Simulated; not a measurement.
The relaxed structure here is a generated cell of InP: the first start was made by placing the elements on the sites of a structure type, and the end was not matched to a known phase here, so it may be hypothetical. Known forms of InP include space group No. 216.

One stationary structure of InP. These are PBEsol (plane waves to 420 eV, PAW, scalar-relativistic) values and carry that method's errors.

```
CELL_PARAMETERS angstrom
      4.42546     0.00000     0.00000
     -2.21273     3.83256     0.00000
      0.00000     0.00000     5.77044
ATOMIC_POSITIONS crystal
  In 0.33333 0.66667 0.75000
  In 0.66667 0.33333 0.25000
  P  0.33333 0.66667 0.25000
  P  0.66667 0.33333 0.75000
```

Q: Find the space group and the Wyckoff positions (tolerance 0.01 Å).

A: Space group P6₃/mmc (No. 194); a = b = 4.4255 Å, c = 5.7704 Å, α = β = 90.00°, γ = 120.00°

```json
[
 {"atom": "In", "site": "2d", "symmetry": "-6m2", "x": "0.6667", "y": "0.3333", "z": "0.2500"},
 {"atom": "P", "site": "2c", "symmetry": "-6m2", "x": "0.3333", "y": "0.6667", "z": "0.2500"}
]
```

Q: Give the shortest distances between elements (the closest pairs, up to four, under 3.6 Å).

A: In–P 2.56 Å.

```json
{
  "volume_per_atom": "24.47 Å³",
  "band_gap": "no gap (metallic)",
  "Density of states at the Fermi level": "about 0.51 states/eV/atom (0.05 eV Fermi–Dirac broadening, 12×12×8 k-mesh)"
}
```

No spin polarisation in the result.

The run could not lower the symmetry of its start; a shaken copy of this end point relaxes with PBEsol to P6₃mc (No. 186), 0.24 eV/atom lower.
